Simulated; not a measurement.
Q: Ε∞ from LDA minus that from PBEsol (% of the latter), each on its own relaxed cell (plane waves, PAW; no spin–orbit coupling, no Hubbard U), over 14 phases of the class «nitrides»: what sign and size do you expect?

A: Mean -1 %, median -2 %, mean absolute 2 %; eight in ten lie between -3 and 1 %, and 21 % are above zero.

Some cases that may be named, with their rank among the 14 from the lowest: AlGa3N4, Pm (Pearson symbol mP8) -3 % (rank 3); AlSiCN, P3m1 (Al on 1b, Si on 1c, C on 1b, N on 1c) -2 % (rank 8); Si3N4, P6_3/m (Si on 6h, N on 2c, N on 6h) -1 % (rank 11); CaZrN2, R-3m (Ca on 3a, Zr on 3b, N on 6c) 4 % (rank 14).

The phases are those computed here (of each formula those with measured values and the lowest at some level), not a balanced benchmark, and neither functional is the truth. Pairs that end in unlike spin orders or unlike minima (c/a over 6 % apart, 30 % for weakly bound crystals), magnets with 4f shells, solids of gases and phases set aside for tests are left out.

Standing as an ambient phase not checked: AlGa3N4, Pm (Pearson symbol mP8); AlSiCN, P3m1 (Al on 1b, Si on 1c, C on 1b, N on 1c); CaZrN2, R-3m (Ca on 3a, Zr on 3b, N on 6c). Perhaps ordered models of mixed-site phases: AlGa3N4, Pm (Pearson symbol mP8). All cells were relaxed under the symmetry of their starts (and spin orders); stability against distortions was not tested throughout. Named crystals with no word on spin ran without spin polarisation. Spin–orbit coupling is left out wherever it is not named.

Potentials: the later of the program's two PAW sets.

The program is a plane-wave DFT code.
